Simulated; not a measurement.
**NMR crystallography of TiO2 with Au replacing Ti: given against relaxed positions**

Start: a supercell of TiO2 (rutile type, P4_2/mnm) built from an entry of the Crystallography Open Database (COD), with all atoms left at the host's positions.

Space group Pmmm (No. 47); a = 6.4944, b = 6.4944, c = 8.8722 Å.

| site | Wyckoff | site symmetry | x | y | z |
| --- | --- | --- | --- | --- | --- |
| Au | 1a | mmm | 0.0000 | 0.0000 | 0.0000 |
| Ti2 | 2q | mm2 | 0.0000 | 0.0000 | 0.3333 |
| Ti4 | 1f | mmm | 0.5000 | 0.5000 | 0.0000 |
| Ti5 | 2t | mm2 | 0.5000 | 0.5000 | 0.3333 |
| Ti7 | 2s | mm2 | 0.5000 | 0.0000 | 0.1667 |
| Ti8 | 1d | mmm | 0.5000 | 0.0000 | 0.5000 |
| Ti10 | 2r | mm2 | 0.0000 | 0.5000 | 0.1667 |
| Ti11 | 1g | mmm | 0.0000 | 0.5000 | 0.5000 |
| O13 | 2i | 2mm | 0.3050 | 0.0000 | 0.0000 |
| O14 | 4w | .m. | 0.3050 | 0.0000 | 0.3333 |
| O16 | 2k | 2mm | 0.8050 | 0.5000 | 0.0000 |
| O17 | 4x | .m. | 0.8050 | 0.5000 | 0.3333 |
| O19 | 4v | m.. | 0.5000 | 0.3050 | 0.1667 |
| O20 | 2p | m2m | 0.5000 | 0.3050 | 0.5000 |
| O22 | 4u | m.. | 0.0000 | 0.8050 | 0.1667 |
| O23 | 2n | m2m | 0.0000 | 0.8050 | 0.5000 |

One atom of each set is listed.

Method: Kohn–Sham DFT, PBE, plane waves and PAW, scalar-relativistic, 420 eV cutoff, Γ-centred 3×3×2 k-points, Fermi–Dirac smearing 0.01 eV, cell charge -1.

The largest force at the start is 2.8 eV/Å. Relaxing the ions at fixed cell moves them by 0.210 Å at most (atom 34, O) and 0.073 Å rms.

```json
{"site": "Au", "moved (Å)": "0.000", "first shell before": "6 O at 1.95–1.98 Å", "first shell after": "6 O at 2.03–2.15 Å", "V_zz before (10²¹ V/m²)": "-35.5", "η before": "0.43"}
{"site": "Ti2", "moved (Å)": "0.023", "first shell before": "6 O at 1.95–1.98 Å", "first shell after": "6 O at 1.89–1.98 Å", "V_zz before (10²¹ V/m²)": "-2.76", "η before": "0.25"}
{"site": "Ti5", "moved (Å)": "0.006", "first shell before": "6 O at 1.95–1.98 Å", "first shell after": "6 O at 1.95 Å", "V_zz before (10²¹ V/m²)": "-1.83", "η before": "0.52"}
{"site": "Ti7", "moved (Å)": "0.026", "first shell before": "6 O at 1.95–1.98 Å", "first shell after": "6 O at 1.93–1.98 Å", "V_zz before (10²¹ V/m²)": "-3.02", "η before": "0.84"}
{"site": "Ti8", "moved (Å)": "0.000", "first shell before": "6 O at 1.95–1.98 Å", "first shell after": "6 O at 1.94–1.97 Å", "V_zz before (10²¹ V/m²)": "-2.40", "η before": "0.34"}
{"site": "Ti10", "moved (Å)": "0.000", "first shell before": "6 O at 1.95–1.98 Å", "first shell after": "6 O at 1.89–1.99 Å", "V_zz before (10²¹ V/m²)": "-2.64", "η before": "0.10"}
{"site": "Ti11", "moved (Å)": "0.000", "first shell before": "6 O at 1.95–1.98 Å", "first shell after": "6 O at 1.94–1.97 Å", "V_zz before (10²¹ V/m²)": "-2.26", "η before": "0.29"}
{"site": "O13", "moved (Å)": "0.051", "first shell before": "2 Ti at 1.95 Å, 1 Au at 1.98 Å", "first shell after": "2 Ti at 1.93 Å, 1 Au at 2.03 Å", "V_zz before (10²¹ V/m²)": "8.74", "η before": "0.33"}
{"site": "O16", "moved (Å)": "0.003", "first shell before": "3 Ti at 1.95–1.98 Å", "first shell after": "3 Ti at 1.95–1.98 Å", "V_zz before (10²¹ V/m²)": "-2.25", "η before": "0.98"}
{"site": "O17", "moved (Å)": "0.048", "first shell before": "3 Ti at 1.95–1.98 Å", "first shell after": "3 Ti at 1.94–1.99 Å", "V_zz before (10²¹ V/m²)": "2.25", "η before": "0.91"}
{"site": "O20", "moved (Å)": "0.013", "first shell before": "3 Ti at 1.95–1.98 Å", "first shell after": "3 Ti at 1.95–1.97 Å", "V_zz before (10²¹ V/m²)": "2.39", "η before": "0.91"}
{"site": "O22", "moved (Å)": "0.210", "first shell before": "2 Ti at 1.95–1.98 Å, 1 Au at 1.95 Å", "first shell after": "2 Ti at 1.89 Å, 1 Au at 2.15 Å", "V_zz before (10²¹ V/m²)": "11.36", "η before": "0.40"}
{"site": "O23", "moved (Å)": "0.009", "first shell before": "3 Ti at 1.95–1.98 Å", "first shell after": "3 Ti at 1.94–1.97 Å", "V_zz before (10²¹ V/m²)": "2.35", "η before": "0.97"}
```

Problem. What are V_zz and η after the relaxation?

Solution. 

```json
{"site": "Au", "V_zz after": "12.19", "η after": "0.42", "change of V_zz": "+47.66"}
{"site": "Ti2", "V_zz after": "3.62", "η after": "0.33", "change of V_zz": "–"}
{"site": "Ti5", "V_zz after": "1.61", "η after": "0.16", "change of V_zz": "–"}
{"site": "Ti7", "V_zz after": "-3.28", "η after": "0.28", "change of V_zz": "-0.26"}
{"site": "Ti8", "V_zz after": "-1.99", "η after": "0.16", "change of V_zz": "+0.41"}
{"site": "Ti10", "V_zz after": "-5.00", "η after": "0.74", "change of V_zz": "–"}
{"site": "Ti11", "V_zz after": "1.76", "η after": "0.87", "change of V_zz": "–"}
{"site": "O13", "V_zz after": "11.34", "η after": "0.29", "change of V_zz": "+2.60"}
{"site": "O16", "V_zz after": "2.41", "η after": "0.96", "change of V_zz": "–"}
{"site": "O17", "V_zz after": "-3.00", "η after": "0.74", "change of V_zz": "–"}
{"site": "O20", "V_zz after": "-3.02", "η after": "0.79", "change of V_zz": "–"}
{"site": "O22", "V_zz after": "7.69", "η after": "0.34", "change of V_zz": "-3.67"}
{"site": "O23", "V_zz after": "2.66", "η after": "0.29", "change of V_zz": "+0.31"}
```

The largest change of V_zz along a kept axis is on Au, from -35.5 to 12.19. In per cent, |V_zz| changes by -17 to +9 on Ti, -32 to +30 on O (all sites that start above 2, bar those whose gradient vanishes or changes sign or whose main axis turns by over 40°). Where |V_zz| stays above 0.1 and the axes keep their order, η moves most on O23, from 0.97 to 0.29. V_zz changes sign on Au (same axis). On Ti2, Ti10, O20, Ti11, O16, O17, Ti5 the largest principal value lies along another axis in the second run, so the two V_zz can't be compared directly. The table leaves out 3 of the 16 sites, with |V_zz| up to 2.58; their tensors move by 0.51 at most along any direction. The statements above cover all sites. The host's own positions weren't relaxed first, so part of the change far from the defect can be the host's relaxation.

The run isn't spin-polarised, and a state with spin may lie lower. The defect repeats with the cell of 36 atoms, so it feels its images: sites between two images don't show the values beside a lone defect, and zeros or small values of η there can come from the images' arrangement. O and Ti carry a gradient in the pure host already, so the values there aren't the defect's effect alone. A uniform background compensates the cell's charge. The defect cell has no gap above 0.1 eV on its mesh, so the values can hang on the smearing and the k-mesh. Spin–orbit coupling is left out, which by the program's warning shifts gradients at and beside heavy atoms such as Au by some per cent, and by up to a factor of two. The cell keeps the host's lattice, where the PBE pressure is 9 GPa (in a charged cell this depends on the convention for the mean potential).
Before: The neighbours have not yet relaxed around the defect (largest force 2.8 eV/Å), so a real crystal will differ.
After: The relaxation keeps the site symmetry mmm of the start, so the impurity can't leave its site; a distortion that would localise the partly filled state isn't explored.

Of two timed runs behind this (inputs of 36 atoms), the shorter needed 81 s of wall time and the longer 11 min, on one thread of Arm Neoverse V2. Launch command: `dft run input.yaml --threads 1 --pin off --max-ram 3072MiB --backend cpu --events-out ev --progress --plain --runs-dir out`. The machines were shared, and the program was a development build.
